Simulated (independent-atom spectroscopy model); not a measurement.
Model calculation of the refractive index n = 1 − δ + i β from Henke atomic scattering factors, independent atoms; the tables cover 30 eV to 30 keV.

The intended calculation: CsH₃Se₂O₆, density 3.526 g/cm³, photon energy 4510.8 eV.

**Question.** This was typed. What does the program do?

```yaml
formula: CsH3Se2O6
density: 3.526   # g/cm3
photon_energy: 4.5108   # eV
```

**Answer.** It refuses the input: photon energy outside the tables. The energy was typed in keV where eV is read. The sound input gives δ = 3.073e-05 and β = 2.109e-06.
